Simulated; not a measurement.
Total density of states per atom from PBEsol in a plane-wave PAW code, in 0.25 eV bins, energy from the valence-band maximum:

(E (eV), states/eV/atom): (-7.86, 0.25); (-7.61, 0.21); (-7.36, 0.20); (-7.11, 0.19); (-6.86, 0.20); (-6.61, 0.21); (-6.36, 0.20); (-6.11, 0.22); (-5.86, 0.24); (-5.61, 0.27); (-5.36, 0.29); (-5.11, 0.28); (-4.86, 0.26); (-4.61, 0.25); (-4.36, 0.27); (-4.11, 0.28); (-3.86, 0.26); (-3.61, 0.27); (-3.36, 0.31); (-3.11, 0.33); (-2.86, 0.30); (-2.61, 0.29); (-2.36, 0.31); (-2.11, 0.32); (-1.86, 0.36); (-1.61, 0.37); (-1.36, 0.38); (-1.11, 0.36); (-0.86, 0.24); (-0.61, 0.18); (-0.36, 0.13); (-0.11, 0.02); (0.14, 0.00); (0.39, 0.00); (0.64, 0.00); (0.89, 0.00); (1.14, 0.00); (1.39, 0.00); (1.64, 0.00); (1.89, 0.02); (2.14, 0.02); (2.39, 0.03); (2.64, 0.03); (2.89, 0.04); (3.14, 0.04); (3.39, 0.05); (3.64, 0.06); (3.89, 0.07); (4.14, 0.15); (4.39, 0.24); (4.64, 0.21); (4.89, 0.18); (5.14, 0.14); (5.39, 0.14); (5.64, 0.13); (5.89, 0.17); (6.14, 0.30); (6.39, 0.48)

### Question
Which compound is it?
(A) BN, NiAs type
(B) LuSi2, P6/mmm (Lu on 1a, Si on 2d)
(C) AlBW, Cmcm (W on 4c, Al on 4c, B on 4c)
(D) Sc3InB, anti-perovskite

### Answer
A, BN, NiAs type. Top 1 eV of the valence band: N 2p 90 %, B 2p 7 %. Bottom 1 eV of the conduction band: B 2s 89 %, B 2p 9 %. Projections are on Löwdin-orthogonalised atomic valence shells; empty p or d shells of many metals are not among them.

Space group P6_3/mmc (NiAs type). The cell is a constructed one: a structure type filled with these elements. Its sites differ from those of the usual phase in this space group: another stacking or structure type. The PBEsol relaxation kept the symmetry of its start. At this level the phase is dynamically unstable (imaginary phonons). Its formation energy is positive at this level, so the cell may be metastable or incomplete.

Potentials: the later of the program's two PAW sets.
